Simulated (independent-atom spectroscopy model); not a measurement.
Calculated thin-foil intensities (RBEB ionisation, xraylib yields and rates) for an ideal detector. Only a fixed set of main lines is modelled (Kα, Kβ; from Sc Lℓ, Lη, Lα, Lβ1-4,6,15, Lγ1-3; from Gd Mα and Mβ, which are rough), and Siegbahn partners within 80 eV are merged at their weighted mean. Lines under 0.5 % are left out. Conditions: 200 keV beam, spectrum up to 20 keV.

Q: Every element of the compound shows at least one peak. Which elements are present, and in what ratio?

| energy (keV) | relative intensity |
| --- | --- |
| 2.010 | 36.1 |
| 2.121 | 31.2 |
| 2.136 | 1.6 |
| 2.203 | 16.8 |
| 3.313 | 100.0 |
| 3.590 | 11.6 |
| 8.494 | 1.0 |
| 9.628 | 2.1 |
| 9.713 | 18.6 |
| 11.205 | 0.95 |
| 11.443 | 7.4 |
| 11.583 | 3.9 |
| 11.610 | 1.1 |
| 13.382 | 1.5 |

In this model the signal per atom, relative to the largest, is 0.578 for the peak at 2.010, 1.00 for the peak at 2.121, 0.640 for the peak at 3.313.

A: K₅P₂Au. Assignments: 2.010 P Kα1,2, 2.121 Au Mα1,2, 2.136 P Kβ1,3, 2.203 Au Mβ, 3.313 K Kα1,2, 3.590 K Kβ1,3, 8.494 Au Lℓ, 9.628 Au Lα2, 9.713 Au Lα1, 11.205 Au Lβ4, 11.443 Au Lβ1, 11.583 Au Lβ2,15, 11.610 Au Lβ3, 13.382 Au Lγ1. Intensity over signal per atom gives P 36.1/0.578 ≈ 62, Au 31.2/1.00 ≈ 31, K 100.0/0.640 ≈ 160, in the ratio 2 : 1 : 5.
